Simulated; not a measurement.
# A decomposition energy, worked out: ErSi2

Computed with an electronic-structure code, DFT PBE, scalar-relativistic, plane waves, PAW, and for the lanthanide a 4f-in-core norm-conserving potential. No spin polarisation.

Formation energies are uncorrected and refer to the elements' standard structures at the same level.

Temperature and zero-point effects are left out.

A trial structure of ErSi2 (reached from: Dy2In type (P6_3/mmc); relaxed: space group P6_3/mmc (No. 194), a = 4.902 Å, c = 5.614 Å) has a formation energy of -0.091 eV/atom. At its composition the lowest mixture among the elements and 3 reference phases computed alike (others may be missing) consists of these:

| phase | source | ΔE_f (eV/atom) |
| --- | --- | --- |
| Si (solid) | element | -0.001 |
| ErSi (Cmcm) | COD | -0.819 |

The lowest database cell of Si (-0.001) lies slightly below the reference, hence the non-zero entry.

Task: Write the balanced decomposition and find its energy per atom, per formula unit and per mole of formula units.

Result: Balancing Er and Si gives ErSi2 → Si + ErSi. The left side holds 3 atoms, and the products take 1/3 (Si) and 2/3 (ErSi) of them. The mixture therefore lies at 1/3 × (-0.001) + 2/3 × (-0.819) = -0.546 eV/atom. The reaction energy is -0.546 − (-0.091) = -0.455 eV/atom. Times 3 atoms that is -1.365 eV per ErSi2, and times 96.485 it is -132 kJ per mole of ErSi2. Decomposition is downhill, so the trial structure is unstable against this mixture.

The lanthanide is trivalent by construction, without f bands, f moments or other valences. The reference runs of the other elements, and any phases without the lanthanide, used 420 eV, which shifts energies against them by under 10 meV/atom. The lanthanide's reference is the lowest of its hcp, dhcp and fcc cells.
